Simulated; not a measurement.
## MgMnRe₂H₂O₁₀: field gradients at two levels of theory

Cell: a computed structure from the Materials Project (it need not be an observed phase), atoms as given.

```yaml
crystal:
  lattice:
    - [7.57095, -2.87729, 0.00000]
    - [7.57095, 2.87729, 0.00000]
    - [-1.94998, 0.00000, 5.66740]
  atoms:
    - { symbol: Mg, position: [0.50000, 0.50000, 0.50000] }
    - { symbol: Mn, position: [0.50000, 0.50000, 0.00000] }
    - { symbol: Re, position: [0.85731, 0.85731, 0.18056] }
    - { symbol: Re, position: [0.14269, 0.14269, 0.81944] }
    - { symbol: H, position: [0.65819, 0.65819, 0.37758] }
    - { symbol: H, position: [0.34181, 0.34181, 0.62242] }
    - { symbol: O, position: [0.67713, 0.18170, 0.21691] }
    - { symbol: O, position: [0.18170, 0.67713, 0.21691] }
    - { symbol: O, position: [0.32287, 0.81830, 0.78309] }
    - { symbol: O, position: [0.81830, 0.32287, 0.78309] }
    - { symbol: O, position: [0.80120, 0.80120, 0.38972] }
    - { symbol: O, position: [0.19880, 0.19880, 0.61028] }
    - { symbol: O, position: [0.77501, 0.77501, 0.90114] }
    - { symbol: O, position: [0.22499, 0.22499, 0.09886] }
    - { symbol: O, position: [0.59035, 0.59035, 0.32786] }
    - { symbol: O, position: [0.40965, 0.40965, 0.67214] }
```

Atom numbers follow the list; atoms alike are taken as one site, whose name carries the number of the first.

First run. Computed with an electronic-structure code: DFT, PBE, plane waves and PAW, scalar-relativistic, collinear spin, 420 eV cutoff, Γ-centred 4×4×4 k-points, Fermi–Dirac smearing 0.02 eV. Start moments as typed (μB): 5 on each Mn, none on the rest.

```tsv
site	atom	V_zz (10²¹ V/m²)	η	m (μB)
Mg	1	-4.01	0.05	0.00
Mn	2	-13.43	0.01	3.89
Re	3	-2.20	0.98	0.02
H	5	4.14	0.05	0.00
O7	7	4.69	0.11	0.01
O11	11	-2.28	0.59	0.01
O13	13	-2.21	0.77	0.02
O15	15	12.03	0.51	0.02
```

Second run. The same atoms and settings, except that the functional is r2SCAN and the cutoff is 500 eV.

Task: Given the first result, estimate the second.

Result: 

```tsv
site	atom	V_zz	η	change of V_zz	m (μB)
Mg	1	-4.17	0.04	-0.16	0.00
Mn	2	-14.51	0.03	-1.08	4.00
Re	3	2.65	0.61	–	0.02
H	5	4.07	0.05	-0.07	0.00
O7	7	4.85	0.08	+0.16	0.01
O11	11	-2.43	0.68	-0.15	0.00
O13	13	-2.41	0.83	-0.20	0.02
O15	15	12.38	0.48	+0.35	0.01
```

The largest change of V_zz along a kept axis is on Mn, from -13.43 to -14.51. In per cent, |V_zz| changes by +4 on Mg, +8 on Mn, -2 on H, +3 to +9 on O (all sites that start above 0.5, bar those whose gradient vanishes or changes sign or whose main axis turns by over 40°). On Re the largest principal value lies along another axis in the second run, so the two V_zz can't be compared directly.

Spin–orbit coupling is left out, which by the program's warning shifts gradients at and beside heavy atoms such as Re by some per cent, and by up to a factor of two. All moments are parallel here, as the start or the cell imposes; many such compounds order antiparallel, where fields and spin densities carried over to other atoms largely cancel. The magnetic order is the one that the run reached from its start moments, not necessarily the measured one.
For the first run: The largest force is 0.8 eV/Å, so the atoms aren't at the calculated equilibrium and relaxing them would move these values.
For the second run: At this cell the r2SCAN pressure is -6 GPa, so with r2SCAN the cell would shrink if it were relaxed. The entry's cell may itself be off. The largest force is 1.6 eV/Å, so the atoms aren't at the calculated equilibrium and relaxing them would move these values. The program didn't check the stability of this electronic state in full, so a lower one may lie near.

Timing: of two timed runs behind this (inputs of 16 atoms), the shorter needed 2.1 min of wall time and the longer 4.5 min, on one thread of Arm Neoverse V2. Launch command: `dft run input.yaml --threads 1 --pin off --max-ram 3072MiB --backend cpu --events-out ev --progress --plain --runs-dir out`. The hosts were shared with other jobs. The program was a development build.
